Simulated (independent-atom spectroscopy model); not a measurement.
**K₂NaPrCl₆: X-ray fluorescence**

Material: K₂NaPrCl₆, density 2.292 g/cm³ (from a DFT-relaxed cell). Calculated with the Sherman equation for a thick sample under monochromatic light: primary fluorescence only, ideal detector. Only a fixed set of main lines is modelled (Kα, Kβ; from Sc Lℓ, Lη, Lα, Lβ1-4,6,15, Lγ1-3; from Gd Mα and Mβ, which are rough), and Siegbahn partners within 80 eV are merged at their weighted mean. Lines under 1 keV or 0.3 % are left out.

Input settings:

```yaml
task: "xrf"
elements: ["K", "Na", "Pr", "Cl"]
counts: [2, 1, 1, 6]
density: 2.292   # g/cm^3
photon_energy: 59.54   # keV
incidence_angle: 60   # deg
take_off_angle: 40   # deg
```

Conditions: 59.54 keV photons, incidence 60°, take-off 40° from the surface.

| energy (keV) | assignment | relative intensity | depth (μm) |
| --- | --- | --- | --- |
| 35.550 | Pr Kα2 | 53.7 | 470 |
| 36.026 | Pr Kα1 | 100.0 | 470 |
| 40.653 | Pr Kβ3 | 12.1 | 560 |
| 40.748 | Pr Kβ1 | 23.5 | 560 |
| 41.767 | Pr Kβ2 | 8.1 | 580 |

The depth is the 1/e sampling depth of each line in this geometry.

No peak is listed for K, Na, Cl: its lines are not excited, lie outside the range or fall under the cut.
